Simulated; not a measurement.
EuSe (rock salt, Fm-3m) is relaxed with the unnamed program at the r²SCAN level (PAW). What lattice parameters of the conventional cell result?

a = 6.122 Å.

These are the values of the symmetrised cell.

Is it a metal or does it have a gap at this level?

No gap at this level.

The workflow started from a Materials Project entry (that database holds measured and hypothetical structures alike); the Crystallography Open Database files this formula in space group No. 225, but the cells were not matched. Its standing as an ambient phase is unchecked. The cell was relaxed with r²SCAN under the symmetry of its start; its stability against distortions is not shown here. Spin order of the final state: ferromagnetic, chosen from 3 collinear starts compared on coarse meshes (ties went to the first, and starts can fall back to one state), not a proven ground state. Caveat: open 4f shells can settle in a state that is not the lowest. Other orbital occupations within this spin state were not tried. No Hubbard U is applied. Real EuSe is a magnetic semiconductor, so the missing gap is a failure of this level: semilocal functionals without U tend to place the occupied 4f states too high. Scalar-relativistic: spin–orbit coupling is off unless named, which matters more the heavier the elements.

Potentials: the later of the program's two PAW sets.
